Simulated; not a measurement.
CdSiN2 in space group R-3m (No. 166; Cd on 3a, Si on 3b, N on 6c) at seven volumes, plane-wave PAW PBEsol, shape and atoms relaxed at each. One row is withheld.

| V (Å³/atom) | P (GPa) | gap on the k-mesh (eV) |
|---|---|---|
| 9.018 | 25.69 | 2.11 |
| 9.315 | ? | ? |
| 9.612 | 7.14 | 1.55 |
| 9.909 | 0.01 | 1.29 |
| 10.207 | -5.98 | 1.04 |
| 10.504 | -10.97 | 0.79 |
| 10.801 | -15.11 | 0.56 |

### Question
Fit the shown pressures and predict the withheld one.

### Answer
Third-order Birch–Murnaghan: P = (3/2)B₀(x^(7/2) − x^(5/2))[1 + (3/4)(B′ − 4)(x − 1)] with x = (V₀/V)^(2/3). Least squares on the six rows gives V₀ = 9.910 Å³/atom, B₀ = 216.5 GPa, B′ = 4.87. At V = 9.315, x = 1.0421 and P = 15.59 GPa. The run itself gave 15.62 GPa.

### Question
Do the same for the gap.

### Answer
A parabola in y = ln(V/V₀) gives E_g = 1.29 + (-8.6)y + (1)y² eV; at y = -0.0619 that is 1.83 eV. The run gave 1.82 eV.

The start of the workflow was typed in or built on a structure type; neither database checked (COD, Materials Project) lists it. Its standing as an ambient phase is unchecked. Symmetry was held in the PBEsol relaxation; its stability against distortions is not shown here. Spin–orbit coupling is left out wherever it is not named.

Potentials: the later of the program's two PAW sets.
